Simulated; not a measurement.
# How far is this Cd₂Se₃ from the hull?

Level of theory: DFT PBE, scalar-relativistic, plane waves, PAW. All cells share a 420 eV cutoff and Γ-centred k meshes spaced about 0.3 Å⁻¹ or finer (0.25 for metals, 2π included). No spin polarisation.

The zero of energy is the elements' standard structures at the same level; no fitted shifts are applied.

All energies are static (0 K, no zero-point motion). The reference form of Se is held partly by dispersion forces, which this level lacks.

The competitors are the elements and 2 reference phases of this chemical system (from databases or known types: CdSe, CdSe2), relaxed at the same level; other known phases may be missing.

The candidate was reached from: random cell.

```cif
data_structure
_symmetry_space_group_name_H-M 'R-3m:H'
_symmetry_Int_Tables_number 166
_cell_length_a 4.2581
_cell_length_b 4.2581
_cell_length_c 24.8748
_cell_angle_alpha 90.000
_cell_angle_beta 90.000
_cell_angle_gamma 120.000
_cell_volume 390.60
loop_
_atom_site_label
_atom_site_type_symbol
_atom_site_symmetry_multiplicity
_atom_site_Wyckoff_symbol
_atom_site_fract_x
_atom_site_fract_y
_atom_site_fract_z
_atom_site_occupancy
Cd1 Cd 6 c 0.33333 0.66667 0.89918 1
Se1 Se 6 c 0.00000 0.00000 0.95157 1
Se2 Se 3 b 0.66667 0.33333 0.83333 1
```

Q: Where does it stand against these competitors?

A: Not stable. Its formation energy is -0.351 eV/atom. The lowest competing mixture at this composition is this:

```json
{"phase": "Se", "space group": "-", "source": "element", "share of atoms": "0.2000", "ΔE_f (eV/atom)": "0.000"}
{"phase": "CdSe", "space group": "F-43m (No. 216)", "source": "Materials Project", "share of atoms": "0.8000", "ΔE_f (eV/atom)": "-0.633"}
```

The mixture lies at -0.506 eV/atom, and the candidate lies 155 meV/atom above it. The candidate matches no cell in the subsets of the Crystallography Open Database and the Materials Project at hand. It is metastable at best. Phonons aren't part of this comparison. It holds Se–Se pairs (shortest 2.41 Å).
